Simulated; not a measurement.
WO$_{3}$ (ReO3 type), relaxed and computed with several functionals (plane waves, PAW).

| functional | a (Å) | gap (eV) | B₀ by P(V) fit (GPa) |
|---|---|---|---|
| HSE06 | 3.783 | 1.75 | 268 |
| PBEsol | 3.800 | 0.59 | 247 |
| LDA | 3.777 | 0.57 | 260 |

Standing as an ambient phase not checked: WO3, ReO3 type. Unstable at this level: WO3, ReO3 type with PBEsol; WO3, ReO3 type with LDA. All cells were relaxed under the symmetry of their starts (and spin orders); stability against distortions was not tested throughout. Named crystals with no word on spin ran without spin polarisation. Spin–orbit coupling is left out wherever it is not named.

Potentials: the earlier of the program's two PAW sets. The files were generated under PBE; for other functionals the program regenerates the frozen cores, and for LDA and PBEsol the local potential too.

The program is a plane-wave DFT code.
